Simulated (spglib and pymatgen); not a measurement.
CdI$_{2}$: trigonal, a = 4.2910 Å, b = 4.2910 Å, c = 7.3036 Å, α = 90.00°, β = 90.00°, γ = 120.00°.

Q: Give the spacings of the planes (100) and (1 -1 2) and the angle between them.

A: d(100) = 3.716 Å, d(1 -1 2) = 2.605 Å, angle between normals 69.5°; both lie in the zone [0 -2 -1].

Q: Compute d for (0 -1 1) and (-2 3 3) and their interplanar angle.

A: d(0 -1 1) = 3.312 Å, d(-2 3 3) = 1.217 Å, angle between normals 110.9°; both lie in the zone [-3 -1 -1].

Q: Compute d for (012) and (121) and their interplanar angle.

A: d(012) = 2.605 Å, d(121) = 1.379 Å, angle between normals 38.3°; both lie in the zone [-3 2 -1].

The structure is the DFT-relaxed one (GGA, GGA+U or r2SCAN) of Materials Project entry mp-567259. By spglib and pymatgen, symprec 0.01 Å.
